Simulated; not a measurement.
One crystal and one scan (energy against volume) at two levels, r2SCAN (plane waves to 500 eV, PAW, scalar-relativistic) and PBE (plane waves to 420 eV, PAW, scalar-relativistic), each from its own relaxed cell and on its own mesh. The cell shown is that of r2SCAN.

Cu₃Au (Cu3Au type)

```xyz
4
Lattice="3.7348 0.0000 0.0000 0.0000 3.7348 0.0000 0.0000 0.0000 3.7348" Properties=species:S:1:pos:R:3 pbc="T T T"
Cu     0.0000     1.8674     1.8674
Cu     1.8674     0.0000     1.8674
Cu     1.8674     1.8674     0.0000
Au     0.0000     0.0000     0.0000
```

Equation-of-state scan: isotropic scaling of the cell above, V₀ being its volume. Symmetry pins the atoms to their sites.

Energies are smeared free energies. Cu3Au is run without spin polarisation. Cu3Au was relaxed with its symmetry unable to fall. Spin-orbit coupling is left out, though Au is heavy. Percentages come from the unrounded values. Both scans cover V/V₀ from 0.900 to 1.100.

Results of r2SCAN:

- Lattice constant a (Å): 3.735
- Pressure at the smallest volume (GPa): 22.3
- Energy cost of the largest compression (meV/atom): 81
- Energy cost of the largest expansion (meV/atom): 53
- Bulk modulus B₀ (third-order Birch-Murnaghan fit) (GPa): 160.3
- Pressure for 5 % compression (fit) (GPa): 9.4

**Question.** What does PBE give for the same quantities?

**Answer.** 
```tsv
quantity	PBE	r2SCAN − PBE
Lattice constant a (Å)	3.781	-0.046 (-1.2 %)
Pressure at the smallest volume (GPa)	19.7	+2.6 (+13 %)
Energy cost of the largest compression (meV/atom)	75	+6 (+9 %)
Energy cost of the largest expansion (meV/atom)	49	+4 (+9 %)
Bulk modulus B₀ (third-order Birch-Murnaghan fit) (GPa)	141.9	+18.4 (+13 %)
Pressure for 5 % compression (fit) (GPa)	8.3	+1.1 (+13 %)
```

r2SCAN gives the higher value for: pressure at the smallest volume; energy cost of the largest compression; energy cost of the largest expansion; bulk modulus B₀; pressure for 5 % compression. r2SCAN gives the lower value for: lattice constant a.

(A scan under strain: stresses follow from slopes of the energy per volume, elastic moduli from its curvatures.)
